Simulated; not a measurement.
A run. Input:

Input:
```yaml
crystal:
  lattice:
    - [-1.5775, 1.5775, 1.5775]
    - [1.5775, -1.5775, 1.5775]
    - [1.5775, 1.5775, -1.5775]
  atoms:
    - { symbol: W, position: [0.0, 0.0, 0.0] }
kpoints:
  mp_grid: { grid: [15, 15, 15] }
hamiltonian:
  xc: r2scan
  pseudopotentials: { paw: { folder: ./paw }, kind: paw }
scf:
  occupations: { method: gaussian, width: 0.1 }
relax:
  f_tol: 0.02
  max_steps: 150
  cell: {}
output: { eigenvalues: true }
```

Output (shortened):

```
Pseudopotential: W, paw, valence charge 14
Functional definition: r2SCAN
Crystal: 1 atoms, lattice volume = 15.702 Å³
Basis set: ecut = 500 eV, 381 PW (Γ), exchange–correlation on 80×80×80 points (64 copies of the dense FFT grid, shifted against one another)
Bands: 11, of which v1, the nominal top of the filled ones, is band 7 counted from 1 (6 counted from 0)
Symmetry: 48 space group operations
Space group: Im-3m (ITA 229), of the structure as read, at distance tolerance 2.5e-5 Å
k-points: 120 of 3375
SCF iter   1: F=—  HF=-10398.277137 eV  |F-HF|=—  |Δ(HF+E_count)|=         —  Δρ=5.99e-2  dr2=4.56e-1  dr2_τ=2.34e-2  ethr=3.10e-3  ⟨swp⟩=5.0  Hψ=6919  notcnv=0
preconditioner: auto → none
SCF iter   2: F=—  HF=-10398.237157 eV  |F-HF|=—  |Δ(HF+E_count)|=   4.00e-2  Δρ=2.60e-2  dr2=4.48e-2  dr2_τ=1.44e-2  ethr=3.10e-3  ⟨swp⟩=2.8  Hψ=3352  notcnv=0  defer=9
SCF iter   3: F=—  HF=-10398.252255 eV  |F-HF|=—  |Δ(HF+E_count)|=   1.51e-2  Δρ=7.93e-3  dr2=3.08e-3  dr2_τ=3.59e-4  ethr=3.20e-4  ⟨swp⟩=3.0  Hψ=2454  notcnv=0  defer=9
SCF iter   4: F=—  HF=-10398.254677 eV  |F-HF|=—  |Δ(HF+E_count)|=   2.42e-3  Δρ=3.58e-4  dr2=6.58e-6  dr2_τ=1.27e-6  ethr=2.20e-5  ⟨swp⟩=2.4  Hψ=2139  notcnv=0  defer=9
SCF iter   5: F=—  HF=-10398.254687 eV  |F-HF|=—  |Δ(HF+E_count)|=   1.02e-5  Δρ=2.15e-5  dr2=2.09e-8  dr2_τ=7.68e-9  ethr=7.14e-10  ⟨swp⟩=4.4  Hψ=7132  notcnv=0
SCF iter   6: F=-10398.254687 eV  HF=-10398.254687 eV  |F-HF|=1.24e-10  |Δ(HF+E_count)|=   1.30e-9  Δρ=2.29e-6  dr2=2.16e-10  dr2_τ=5.57e-11  ethr=1.50e-10  ⟨swp⟩=2.0  Hψ=4197  notcnv=0
SCF 1 converged in 6 iterations: F = -10398.254687 eV  dr2 = 2.16e-10
relax step   1: F+E_penalty+E_count = -10398.25468676 eV  Δ(F+E_penalty+E_count) = +0.000e0 eV  max|allowed force component| = 0.000e0 eV/Å  Δτ_max = 0.0000 Å  P = +4.521 GPa  Ω = 15.702 Å³  (6 SCF iters, dr2 threshold 1.00e-7 eV, accepted)
Crystal: 1 atoms, lattice volume = 16.522 Å³
Basis set: ecut = 500 eV, 429 PW (Γ), exchange–correlation on 80×80×80 points (64 copies of the dense FFT grid, shifted against one another)
iter 1 solved again at ethr=4.67e-7 eV; its pass at ethr=3.10e-3 eV (dr2=6.54e-5 eV) is discarded
SCF iter   1: F=—  HF=-10398.181309 eV  |F-HF|=—  |Δ(HF+E_count)|=         —  Δρ=1.18e-3  dr2=4.93e-5  dr2_τ=4.47e-2  ethr=4.67e-7  ⟨swp⟩=2.5  Hψ=9994  notcnv=0
preconditioner: auto → none
SCF iter   2: F=—  HF=-10398.235427 eV  |F-HF|=—  |Δ(HF+E_count)|=   5.41e-2  Δρ=1.26e-3  dr2=9.39e-5  dr2_τ=1.54e-5  ethr=3.52e-7  ⟨swp⟩=3.5  Hψ=3182  notcnv=0
SCF iter   3: F=—  HF=-10398.235589 eV  |F-HF|=—  |Δ(HF+E_count)|=   1.62e-4  Δρ=4.19e-4  dr2=1.03e-5  dr2_τ=2.28e-6  ethr=3.52e-7  ⟨swp⟩=2.6  Hψ=2116  notcnv=0
SCF iter   4: F=—  HF=-10398.235608 eV  |F-HF|=—  |Δ(HF+E_count)|=   1.96e-5  Δρ=8.13e-5  dr2=5.30e-7  dr2_τ=2.43e-7  ethr=7.34e-8  ⟨swp⟩=2.0  Hψ=1969  notcnv=0
SCF iter   5: F=-10398.235609 eV  HF=-10398.235608 eV  |F-HF|=4.78e-8  |Δ(HF+E_count)|=   8.90e-8  Δρ=2.38e-5  dr2=3.77e-8  dr2_τ=4.27e-9  ethr=7.14e-10  ⟨swp⟩=2.5  Hψ=4873  notcnv=0
SCF 2 converged in 5 iterations: F = -10398.235609 eV  dr2 = 3.77e-8
relax step   2: F+E_penalty+E_count = -10398.23560852 eV  Δ(F+E_penalty+E_count) = +1.908e-2 eV  max|allowed force component| = 0.000e0 eV/Å  Δτ_max = 0.0000 Å  P = -11.167 GPa  Ω = 16.522 Å³  energy of the carried Pulay correction = -2.315e-4 eV  (5 SCF …
Crystal: 1 atoms, lattice volume = 15.930 Å³
iter 1 solved again at ethr=2.04e-7 eV; its pass at ethr=3.10e-3 eV (dr2=2.86e-5 eV) is discarded
SCF iter   1: F=—  HF=-10398.233420 eV  |F-HF|=—  |Δ(HF+E_count)|=         —  Δρ=9.14e-4  dr2=3.58e-5  dr2_τ=2.20e-2  ethr=2.04e-7  ⟨swp⟩=2.3  Hψ=9984  notcnv=0
preconditioner: auto → none
SCF iter   2: F=—  HF=-10398.257488 eV  |F-HF|=—  |Δ(HF+E_count)|=   2.41e-2  Δρ=8.50e-4  dr2=4.03e-5  dr2_τ=9.32e-6  ethr=2.04e-7  ⟨swp⟩=3.1  Hψ=3002  notcnv=0
SCF iter   3: F=—  HF=-10398.257574 eV  |F-HF|=—  |Δ(HF+E_count)|=   8.63e-5  Δρ=3.56e-4  dr2=6.63e-6  dr2_τ=1.55e-6  ethr=2.04e-7  ⟨swp⟩=2.3  Hψ=2024  notcnv=0
SCF iter   4: F=—  HF=-10398.257586 eV  |F-HF|=—  |Δ(HF+E_count)|=   1.17e-5  Δρ=2.31e-5  dr2=6.97e-8  dr2_τ=1.79e-8  ethr=4.73e-8  ⟨swp⟩=2.1  Hψ=2070  notcnv=0
SCF iter   5: F=—  HF=-10398.257588 eV  |F-HF|=—  |Δ(HF+E_count)|=   1.90e-6  Δρ=1.43e-5  dr2=1.08e-8  dr2_τ=3.61e-9  ethr=4.98e-10  ⟨swp⟩=2.0  Hψ=2031  notcnv=0
SCF iter   6: F=—  HF=-10398.257588 eV  |F-HF|=—  |Δ(HF+E_count)|=   1.68e-8  Δρ=4.73e-6  dr2=1.41e-9  dr2_τ=2.89e-10  ethr=7.73e-11  ⟨swp⟩=2.9  Hψ=2196  notcnv=0
SCF iter   7: F=—  HF=-10398.257588 eV  |F-HF|=—  |Δ(HF+E_count)|=   1.79e-9  Δρ=1.77e-6  dr2=2.16e-10  dr2_τ=4.18e-11  ethr=1.01e-11  ⟨swp⟩=2.6  Hψ=2086  notcnv=0
SCF iter   8: F=—  HF=-10398.257588 eV  |F-HF|=—  |Δ(HF+E_count)|=  2.42e-10  Δρ=6.53e-7  dr2=2.94e-11  dr2_τ=5.71e-12  ethr=1.54e-12  ⟨swp⟩=2.4  Hψ=2090  notcnv=0
SCF iter   9: F=-10398.257588 eV  HF=-10398.257588 eV  |F-HF|=9.09e-12  |Δ(HF+E_count)|=  4.37e-11  Δρ=1.48e-7  dr2=1.48e-12  dr2_τ=2.95e-13  ethr=1.00e-12  ⟨swp⟩=5.0  Hψ=4680  notcnv=0
SCF 3 converged in 9 iterations: F = -10398.257588 eV  dr2 = 1.48e-12
relax step   3: F+E_penalty+E_count = -10398.25758801 eV  Δ(F+E_penalty+E_count) = -2.901e-3 eV  max|allowed force component| = 0.000e0 eV/Å  Δτ_max = 0.0000 Å  P = -0.282 GPa  Ω = 15.930 Å³  energy of the carried Pulay correction = -6.553e-5 eV  (9 SCF iters, accepted)
Crystal: 1 atoms, lattice volume = 15.916 Å³
iter 1 solved again at ethr=2.39e-10 eV; its pass at ethr=3.10e-3 eV (dr2=3.35e-8 eV) is discarded
SCF iter   1: F=—  HF=-10398.257589 eV  |F-HF|=—  |Δ(HF+E_count)|=         —  Δρ=2.17e-5  dr2=1.77e-8  dr2_τ=1.33e-5  ethr=2.39e-10  ⟨swp⟩=2.7  Hψ=9228  notcnv=0
preconditioner: auto → none
SCF iter   2: F=-10398.257604 eV  HF=-10398.257604 eV  |F-HF|=5.44e-8  |Δ(HF+E_count)|=   1.52e-5  Δρ=2.17e-5  dr2=2.60e-8  dr2_τ=4.83e-9  ethr=1.27e-10  ⟨swp⟩=2.0  Hψ=5001  notcnv=0
SCF 4 converged in 2 iterations: F = -10398.257604 eV  dr2 = 2.60e-8
relax step   4: F+E_penalty+E_count = -10398.25760427 eV  Δ(F+E_penalty+E_count) = -1.625e-5 eV  max|allowed force component| = 0.000e0 eV/Å  Δτ_max = 0.0000 Å  P = +0.006 GPa  Ω = 15.916 Å³  energy of the carried Pulay correction = -6.150e-5 eV  (2 SCF …
Crystal: 1 atoms, lattice volume = 15.916 Å³
Basis set: ecut = 500 eV, 381 PW (Γ), exchange–correlation on 96×96×96 points (64 copies of the dense FFT grid, shifted against one another)
iter 1 solved again at ethr=2.27e-9 eV; its pass at ethr=3.10e-3 eV (dr2=3.17e-7 eV) is discarded
SCF iter   1: F=—  HF=-10398.257667 eV  |F-HF|=—  |Δ(HF+E_count)|=         —  Δρ=3.69e-5  dr2=4.02e-8  dr2_τ=1.06e-7  ethr=2.27e-9  ⟨swp⟩=3.1  Hψ=11247  notcnv=0
preconditioner: auto → none
SCF iter   2: F=—  HF=-10398.257667 eV  |F-HF|=—  |Δ(HF+E_count)|=   7.74e-8  Δρ=1.89e-5  dr2=1.08e-8  dr2_τ=5.44e-9  ethr=2.87e-10  ⟨swp⟩=2.3  Hψ=1616  notcnv=0
SCF iter   3: F=—  HF=-10398.257667 eV  |F-HF|=—  |Δ(HF+E_count)|=   1.82e-8  Δρ=9.64e-7  dr2=1.24e-10  dr2_τ=2.56e-11  ethr=7.71e-11  ⟨swp⟩=2.5  Hψ=1993  notcnv=0
SCF iter   4: F=-10398.257667 eV  HF=-10398.257667 eV  |F-HF|=1.64e-11  |Δ(HF+E_count)|=  2.00e-11  Δρ=3.80e-7  dr2=9.40e-12  dr2_τ=3.81e-12  ethr=1.00e-12  ⟨swp⟩=5.0  Hψ=4748  notcnv=0
SCF 5 converged in 4 iterations: F = -10398.257667 eV  dr2 = 9.40e-12
relax step   5: F+E_penalty+E_count = -10398.25766734 eV  Δ(F+E_penalty+E_count) = -6.307e-5 eV  max|allowed force component| = 0.000e0 eV/Å  Δτ_max = 0.0000 Å  P = +0.003 GPa  Ω = 15.916 Å³  stress off target by 3.44e-3 GPa  SCF on the basis re-selected at …
basis re-selected at this cell: Δ(F+E_penalty+E_count) = -6.307e-5 eV, ΔP = -0.003 GPa vs the last step
SCF converged after 4 iterations
Stability not checked: this state was not tested for a lower state beside it, because too few of the mixer's solves of this state at the end of the SCF gave a …
Free energy (F): -10398.257667 eV
Harris-Foulkes:  -10398.257667 eV  (|F-HF|=1.64e-11)
Internal energy: -10398.256895 eV  (E = F + TS)
E sigma→0 (E₀):  -10398.257281 eV
Entropy (-TS):   -0.000773 eV (-0.773 meV/atom)
Fermi energy:    22.127070 eV
--- Per-component energies (eV) ---
  E_band       = -100.134461
  E_kinetic    = 422.065187
  E_local      = -544.753169  (includes V_loc(G=0)·N_el)
  E_nonlocal   = -24.913130
  E_hartree    = 228.542822
  E_xc         = -250.405408
  E_vxc        = -252.759059  (∫ρ·V_xc dr)
  E_paw        = -8607.763176  (= ΣΔE_a)
  E_vpaw       = -170.033396  (= ΣTr[D̂ρ^β])
  E_aug_tail   = 0.000078  (compensation charges beyond the density's cutoff)
  E_vtau       = 13.173339  (kinetic-family band-sum trace: ∫τ·v_τ [+ j·A + Jᵃ·Aᵃ] dr)
  E_ewald      = -1620.441946
  E_core_change = -0.588154  (= ΣΔE_core)
  E_smearing   = -0.000773  (= −TS)
  E_closure    =  0.000000  (closes the sum)
  Σ components = -10398.257667   (vs F -10398.257667, Δ=0.00e0)
  [band-id]    e_kinetic+e_local+e_nonlocal+2·e_hartree+e_vxc+e_vpaw+e_augmentation_tail+e_vtau = -100.134504   (vs E_band -100.134461, Δ=-4.27e-5)
--- Forces (eV/Å), atoms counted from 1 ---
  atom   1  W      0.00000000     0.00000000     0.00000000
  max |Σ_I F_I| component: 0.0 eV/Å
--- Stress (GPa, compression-positive) ---
        0.003435       0.000000       0.000000
        0.000000       0.003435       0.000000
        0.000000       0.000000       0.003435
  P = ⅓ Tr σ = 0.0034 GPa (0.034 kbar)
--- Band table (eV; the first three rows and the last of 120) ---
  k-point 0: bands = ["-53.8973", "-16.7734", "-16.7734", "-16.7734", "12.0621", "20.8803", "20.8803", "20.8803", "24.7087", "24.7087", "37.3051"]
  k-point 1: bands = ["-53.8910", "-16.8371", "-16.7931", "-16.7737", "12.2863", "20.7440", "20.8477", "21.0958", "24.4901", "24.7088", "37.4923"]
  k-point 2: bands = ["-53.8732", "-17.0143", "-16.8485", "-16.7746", "12.9226", "20.3797", "20.6999", "21.7319", "24.0851", "24.7249", "37.9092"]
  k-point 119: bands = ["-53.6437", "-17.7227", "-17.7116", "-17.7116", "16.2412", "16.2708", "26.9369", "26.9369", "27.3554", "30.3272", "31.3491"]
--- Relaxed structure (4 steps of the walk, 3 accepted, 1 SCFs on fresh bases) ---
  F+E_penalty+E_count = -10398.25766734 eV   max|allowed force component| = 0.000e0 eV/Å   (the final SCF, on the basis selected at the relaxed cell)
  cell:  # Å, volume = 15.9160 Å³
    - [-1.5846170291555248, 1.5846170291555248, 1.5846170291555248]
    - [1.5846170291555248, -1.5846170291555248, 1.5846170291555248]
    - [1.5846170291555248, 1.5846170291555248, -1.5846170291555248]
  atoms:
    - { symbol: W, position: [0.0, 0.0, 0.0] }
```

Cost: around 18 core-seconds (rough) on shared cores.

The r²SCAN relaxation kept the symmetry of its start. The run is not spin-polarised. Scalar-relativistic: spin–orbit coupling is off unless named, which matters more the heavier the elements.

Potentials: the earlier of the program's two PAW sets. The files were generated under PBE; for other functionals the program regenerates the frozen cores, and for LDA and PBEsol the local potential too.

The program is a plane-wave DFT code.
